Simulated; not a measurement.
ZrSiO, in the lowest among the structures calculated here: P4/nmm, origin choice 1 (No. 129), tP6; a = 3.278 Å, b = 3.278 Å, c = 7.257 Å, α = 90.00°, β = 90.00°, γ = 90.00°; Zr 2c (0.500, 0.000, 0.310); Si 2a (0.000, 0.000, 0.000); O 2c (0.000, 0.500, 0.389). The numbers are results of PBEsol (plane waves to 420 eV, PAW, scalar-relativistic), not measurements. Element references, the lowest calculated here: Zr (P6/mmm, not the ambient form), Si (Fd-3m), O (C2/m, ferromagnetic, forced by one molecule a cell; α-O2 is antiferromagnetic); gases are represented by their molecular solids.

Total energies (eV/atom, σ → 0; comparable only within this code, potentials and settings):

```json
[
 {"phase": "ZrSiO (P4/nmm)", "E (eV/atom)": "-1771.360"},
 {"phase": "Zr (P6/mmm)", "E (eV/atom)": "-4128.645"},
 {"phase": "Si (Fd-3m)", "E (eV/atom)": "-621.492"},
 {"phase": "O (C2/m)", "E (eV/atom)": "-558.291"},
 {"phase": "ZrO2 (P2₁/c)", "E (eV/atom)": "-1751.924"}
]
```

Q: What is the formation energy of this P4/nmm form of ZrSiO from the elements?

A: E_f = -1771.360 − [1 × (-4128.645) + 1 × (-621.492) + 1 × (-558.291)] / 3 = -1.88 eV/atom (-5.7 eV per formula unit).

Static energies, no anion corrections, no zero-point energy. Values are rounded to 0.01 eV/atom. The compounds carry no spin polarisation. The d or f electrons are treated with no Hubbard U.
